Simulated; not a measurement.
In DFT-r²SCAN+D4 with PAW potentials, Ge in the cubic phase (Fd-3m; Ge on 8b, Ge on 32e, Ge on 96g) relaxes to a = 15.203 Å. Ge on 8b has 4 nearest neighbours from 2.42 Å (tetrahedral); Ge on 32e has 4 nearest neighbours from 2.42 Å (tetrahedral); Ge on 96g has 4 nearest neighbours from 2.45 Å (tetrahedral).

It is gapped at this level: 1.10 eV (direct). The valence maximum lies at L and the conduction minimum at L (4 equivalent valleys).

The relaxed-ion elastic constants in GPa are C11 = 122, C12 = 34.4, C44 = 43.4. The elastic constants imply a Debye temperature near 341 K.

The first step of the workflow began from a Materials Project structure, measured or hypothetical. Its sites differ from those of the usual phase in this space group: another stacking or structure type. Symmetry was held in the r²SCAN+D4 relaxation; whether a distortion lowers the energy is not shown. Scalar-relativistic: spin–orbit coupling is off unless named, which matters more the heavier the elements.

Potentials: the later of the program's two PAW sets.
